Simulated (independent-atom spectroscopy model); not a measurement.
Angle-resolved photoemission from 2.5 nm Au on SiC

Simulated: angle-resolved photoelectron peak ratio of a uniform film on a substrate, with effective attenuation lengths from TPP-2M inelastic mean free paths (nominal band gaps) corrected for elastic scattering by the single-scattering albedo, Dirac-Hartree-Slater cross sections, magic-angle geometry in the dipole approximation. Angles are from the surface normal. Film Au (18.07 g/cm³) on SiC (3.21 g/cm³), photon energy 1486.7 eV, peaks Au 4d5/2 (film) and C 1s (substrate).

Attenuation lengths: 1.08 nm for the film peak in the film, 1.12 nm for the substrate peak in the film and 2.32 nm in the substrate.

The ratio is R = R∞·[1 − exp(−d/(L_f cos θ))]/exp(−d/(L_s cos θ)), with L_f and L_s the first two lengths and R∞ = 6.345 the ratio of the bulk signals, which holds the third.

```csv
emission angle (°),film/substrate ratio
0,53.7
10,55.8
20,62.9
30,78.4
40,112
45,145
50,201
```
